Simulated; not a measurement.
A relaxed cell of AlInSb₂ is given with its symmetry left out. It was relaxed at this level from a Materials Project cell.

All numbers below come from DFT PBE, scalar-relativistic, plane waves, PAW. Cutoff 420 eV, Γ-centred mesh, Gaussian smearing, no spin polarisation.

```
Al In Sb
1.0
     4.53831    0.00000    0.00000
     0.00000    4.53831    0.00000
     0.00000    0.00000    6.43075
Al In Sb
1 1 2
Direct
  0.00000 0.00000 0.00000
  0.50000 0.50000 0.50000
  0.00000 0.50000 0.23239
  0.50000 0.00000 0.76761
```

The zero of energy is the elements' standard structures at the same level; no fitted shifts are applied.

Question: Find its symmetry and describe it.

Answer: P-4m2 (No. 115), with Al and In ordered on zinc blende sites. Conventional cell: a = 4.538 Å, c = 6.431 Å. Al is surrounded by 4 Sb at 2.72 Å; around In lie 4 Sb at 2.85 Å; Sb has 2 Al at 2.72 Å and 2 In at 2.85 Å.

Question: How far does it lie from the elements in energy?

Answer: −0.139 eV/atom. Whether it is stable depends on the other phases of the system, which aren't compared here.

Question: Is it a metal?

Answer: No, the gap on the 8×8×6 mesh is 0.27 eV.

The last run used an 8×8×6 mesh (in the run's order of axes) for its 4-atom cell and Gaussian smearing of 0.02 eV. These runs have no spin–orbit coupling, which can matter for Sb. Kohn–Sham gaps at this level usually fall short of measured ones. The missing spin–orbit coupling can work the other way here. Small gaps are read on the mesh alone, and bands can cross between its points. A later test with randomly moved atoms came back to the same energy, though modes that don't fit the test's cell weren't probed.

Wall times with 4 atoms in the input, where recorded: PBE single point, 3.2 s; PBE cell relaxation, 74 s. They ran on one thread of Intel Xeon 6975P-C (Granite Rapids). Launch command: `dft run input.yaml --threads 1 --pin off --max-ram 2560MiB --backend cpu --events-out ev --progress --plain --runs-dir out`. The times give a sense of scale, and aren't a controlled comparison. The hosts were shared, so the times are rough. The program was a development build.
